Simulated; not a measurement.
A starting guess for NbSnS:

```
CELL_PARAMETERS angstrom
      3.90640     0.00000     0.00000
      0.00000     3.90640     0.00000
      0.00000     0.00000     8.92190
ATOMIC_POSITIONS crystal
  Nb 0.00000 0.50000 0.73083
  Nb 0.50000 0.00000 0.26917
  Sn 0.00000 0.00000 0.00000
  Sn 0.50000 0.50000 0.00000
  S  0.50000 0.00000 0.62254
  S  0.00000 0.50000 0.37746
```

Spin-polarised; directions of the starting spins, atom by atom: ↑ ↑ 0 0 0 0.

Task: What pressure and largest force component does plane-wave PAW PBE find here?

Result: -10.7 GPa and 0.19 eV/Å.

Task: Cell and atoms are relaxed under the start's symmetry. What changes?

Result: The volume shrinks by 14.2 % and the energy changes by -234 meV/atom; space group P4/nmm. Structure at the end of this first relaxation, on a coarse k-mesh:
```
CELL_PARAMETERS angstrom
      3.88440     0.00000     0.00000
      0.00000     3.88440     0.00000
      0.00000     0.00000     7.74435
ATOMIC_POSITIONS crystal
  Nb 0.00000 0.50000 0.70856
  Nb 0.50000 0.00000 0.29144
  Sn 0.00000 0.00000 0.00000
  Sn 0.50000 0.50000 0.00000
  S  0.50000 0.00000 0.62170
  S  0.00000 0.50000 0.37830
```

The start of the workflow was typed in or built on a structure type; neither database checked (COD, Materials Project) lists it. Its standing as an ambient phase is unchecked. The cell was relaxed with PBE under the symmetry of its start; its stability against distortions is not shown here. The workflow began spin-polarised and lost its moments. Spin–orbit coupling is left out wherever it is not named.

Potentials: the earlier of the program's two PAW sets.
